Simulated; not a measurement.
K$_{3}$Cu$_{3}$P$_{2}$ in space group R-3m (No. 166; K on 6c, K on 3b, Cu on 9e, P on 6c) at seven volumes, DFT-PBEsol with PAW potentials, shape and atoms relaxed at each. One row is withheld.

```json
[
 {"V (Å³/atom)": "20.416", "P (GPa)": "3.62", "gap on the k-mesh (eV)": "0.99"},
 {"V (Å³/atom)": "21.089", "P (GPa)": "2.18", "gap on the k-mesh (eV)": "1.09"},
 {"V (Å³/atom)": "21.762", "P (GPa)": "0.99", "gap on the k-mesh (eV)": "1.14"},
 {"V (Å³/atom)": "22.436", "P (GPa)": "0.00", "gap on the k-mesh (eV)": "1.19"},
 {"V (Å³/atom)": "23.109", "P (GPa)": "?", "gap on the k-mesh (eV)": "?"},
 {"V (Å³/atom)": "23.782", "P (GPa)": "-1.50", "gap on the k-mesh (eV)": "1.27"},
 {"V (Å³/atom)": "24.455", "P (GPa)": "-2.06", "gap on the k-mesh (eV)": "1.27"}
]
```

Fit the shown pressures and predict the withheld one.

P = (3/2)B₀(x^(7/2) − x^(5/2))[1 + (3/4)(B′ − 4)(x − 1)] with x = (V₀/V)^(2/3). Least squares on the six rows gives V₀ = 22.436 Å³/atom, B₀ = 30.0 GPa, B′ = 5.24. At V = 23.109, x = 0.9805 and P = -0.82 GPa. The run itself gave -0.82 GPa.

Do the same for the gap.

A parabola in y = ln(V/V₀) gives E_g = 1.20 + (1.5)y + (-7)y² eV; at y = 0.0296 that is 1.24 eV. The run gave 1.23 eV.

The first step of the workflow began from a Materials Project structure, measured or hypothetical; the Crystallography Open Database files this formula in space group No. 166, but the cells were not matched. Whether it is the stable phase at ambient conditions was not checked. The cell was relaxed with PBEsol under the symmetry of its start; whether a distortion lowers the energy is not shown. No spin polarisation was allowed.

Potentials: the later of the program's two PAW sets.
